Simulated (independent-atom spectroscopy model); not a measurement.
Calculated for a thin film: kinematic factor at the mean atomic weight, Rutherford cross section in the laboratory frame with L'Ecuyer screening, area = atoms × cross section. Energy loss, isotope splitting and nuclear resonances are left out, resolution is ideal, and atoms about as light as the ion give no peak. Conditions: 2 MeV ⁴He ions, scattering angle 170°.

Question: Which composition gives this spectrum?

```csv
energy (keV),relative intensity
1525,43.5
1592,17.8
1791,100.0
```

In this model the signal per atom, relative to the largest, is 0.218 for the peak at 1525, 0.267 for the peak at 1592, 1.00 for the peak at 1791.

A. Nd₃Ga₂Ni₆
B. Nd₂Ga₁₂Ni
C. Nd₂GaNi₂
D. NdGaNi

Answer: A. Assignments: 1525 Ni, 1592 Ga, 1791 Nd. Intensity over signal per atom gives Ni 43.5/0.218 ≈ 200, Ga 17.8/0.267 ≈ 67, Nd 100.0/1.00 ≈ 100, in the ratio 6 : 2 : 3.
